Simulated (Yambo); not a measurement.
Material: a free-standing MoS$_{2}$ bilayer (symmetry P-3m1, slab cell 28.4 Å high); a = 3.1555 Å, b = 3.1555 Å, c = 28.4000 Å, α = 90.00°, β = 90.00°, γ = 120.00° (6 atoms in the cell). Two neighbouring layers were cut from Materials Project entry mp-1018809 and relaxed with PBE+D3(BJ) in a cell 28.4 Å high, with the Coulomb interaction truncated along z.

With PBE (pw.x of Quantum ESPRESSO, ONCV potentials, scalar-relativistic), the gap between the mesh's edge points (Γ → K) is 1.243 eV.

**Question.** Estimate the G0W0 gap between the same points from Yambo (6×6×1 Γ-centred k mesh, bands 3 to 172 and a 6 Ry block in the screening, 172 bands in G with the Bruneval-Gonze terminator, plasmon pole fitted at 27.2 eV, slab-truncated Coulomb interaction, stochastic integration of W near q = 0).

**Answer.** The correction is 0.601 eV, giving 1.844 eV, 1.5 times the PBE value.  Convergence of the G0W0 settings was not tested. Spin-orbit splittings are left out.
